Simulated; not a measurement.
SiSe2 in space group Ibam (No. 72; Se on 8j, Si on 4a), plane-wave PAW r²SCAN+D4, all energies at zero smearing, with the estimated change up to a 700 eV cutoff added, with one set of potentials and settings (totals compare only within such a set). Cell of 6 atoms (4 Se, 2 Si): -23194.370 eV.

```tsv
element	reference phase	E (eV/atom)
Se	P3_121, 3 atoms in the cell	-5478.2513
Si	Fd-3m, 2 atoms in the cell	-639.1856
```

Formation energy per atom, worked out: (-23194.370 − 4×(-5478.2513) − 2×(-639.1856))/6 = -0.499 eV/atom (-48 kJ per mol of atoms), at 0 K, without zero-point energy or fitted corrections.

The r²SCAN+D4 relaxation kept the symmetry of its start; of distortions, only those at the zone centre were tested. The references are the lowest solids computed at this level, not always the standard phases.

Potentials: the later of the program's two PAW sets.
